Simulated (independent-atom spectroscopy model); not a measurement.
Rb₂CO₃: X-ray fluorescence

Material: Rb₂CO₃, density 3.564 g/cm³ (from a DFT-relaxed cell). Simulated primary fluorescence of a thick homogeneous sample (Sherman equation, xraylib cascade cross sections); no secondary enhancement or detector response. Only a fixed set of main lines is modelled (Kα, Kβ; from Sc Lℓ, Lη, Lα, Lβ1-4,6,15, Lγ1-3; from Gd Mα and Mβ, which are rough), and Siegbahn partners within 80 eV are merged at their weighted mean. Lines under 1 keV or 0.3 % are left out.

Input settings:

```yaml
task: "xrf"
elements: ["Rb", "C", "O"]
counts: [2, 1, 3]
density: 3.564   # g/cm^3
photon_energy: 17.479   # keV
incidence_angle: 30   # deg
take_off_angle: 60   # deg
```

Conditions: 17.479 keV photons, incidence 30°, take-off 60° from the surface.

| energy (keV) | assignment | relative intensity | depth (μm) |
| --- | --- | --- | --- |
| 1.694 | Rb Lα1,2 | 0.42 | 2.3 |
| 13.375 | Rb Kα1,2 | 100.0 | 19 |
| 14.958 | Rb Kβ1,3 | 16.2 | 20 |
| 15.185 | Rb Kβ2 | 1.9 | 20 |

The depth is the 1/e sampling depth of each line in this geometry.

No peak is listed for C, O: its lines are not excited, lie outside the range or fall under the cut.
